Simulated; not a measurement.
Cell and atoms are relaxed with the symmetry kept. Start:

Space group Fm-3m (No. 225). a = 5.935 Å, b = 5.935 Å, c = 5.935 Å, α = 90.00°, β = 90.00°, γ = 90.00°
| atom | site | symmetry | x | y | z |
| --- | --- | --- | --- | --- | --- |
| Te | 4b | m-3m | 0.5000 | 0.0000 | 0.0000 |
| As | 4a | m-3m | 0.0000 | 0.0000 | 0.0000 |

Method: DFT PBE+D3(BJ), scalar-relativistic, plane waves, PAW.

Cutoff 420 eV; k points 12×12×12 on the computed 2-atom cell (Γ-centred); Gaussian smearing, width 0.10 eV; no spin polarisation.

**Question.** What does it relax to?

**Answer.** The volume decreases by 1.10 Å³/atom to 25.04 Å³/atom, and the energy falls by 9.9 meV/atom. Final structure:
```cif
data_structure
_symmetry_space_group_name_H-M 'P 1'
_symmetry_Int_Tables_number 1
_cell_length_a 4.1374
_cell_length_b 4.1374
_cell_length_c 4.1374
_cell_angle_alpha 60.000
_cell_angle_beta 60.000
_cell_angle_gamma 60.000
_cell_volume 50.08
loop_
_atom_site_label
_atom_site_type_symbol
_atom_site_fract_x
_atom_site_fract_y
_atom_site_fract_z
_atom_site_occupancy
Te1 Te 0.50000 0.50000 0.50000 1
As1 As 0.00000 0.00000 0.00000 1
```

Run time: a run of the PBE+D3(BJ) cell relaxation behind this (2 atoms in its input) took 22 s on one thread of Intel Xeon Platinum 8259CL (Skylake/Cascade Lake), with a peak memory of 0.46 GiB. The host was shared, and the program was a development build.
